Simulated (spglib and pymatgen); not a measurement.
**CaH₂O₂ in P-3m1**

```cif
data_H2CaO2
_chemical_formula_sum 'Ca1 H2 O2'
_space_group_name_H-M_alt 'P-3m1'
_space_group_IT_number 164
_space_group_name_Hall '-P 3 2"'
_cell_length_a 3.57933
_cell_length_b 3.57933
_cell_length_c 4.82144
_cell_angle_alpha 90.000
_cell_angle_beta 90.000
_cell_angle_gamma 120.000
loop_
_atom_site_label
_atom_site_type_symbol
_atom_site_symmetry_multiplicity
_atom_site_Wyckoff_symbol
_atom_site_fract_x
_atom_site_fract_y
_atom_site_fract_z
_atom_site_occupancy
Ca1 Ca 1 a 0.00000 0.00000 0.00000 1
H1 H 2 d 0.33333 0.66667 0.43915 1
O1 O 2 d 0.33333 0.66667 0.23892 1
```

What layers does a cut along (012) meet, and what is the surface unit cell?

Surface mesh 3.579 Å × 7.854 Å, angle 90.0°, area 28.11 Å². The stacking repeats (up to a lateral shift) every 1.903 Å. Layers (atoms within 0.1 Å grouped), per mesh:

```
layer  height (Å)  atoms  gap to next (Å)
-----  ----------  -----  ---------------
1            0.00      H             0.17
2            0.17      H             0.59
3            0.76      O             0.27
4            1.04     Ca             0.27
5            1.31      O             0.59
```

Coordinates from mp-23879 of the Materials Project (computed, not measured). By spglib and pymatgen, symprec 0.01 Å.
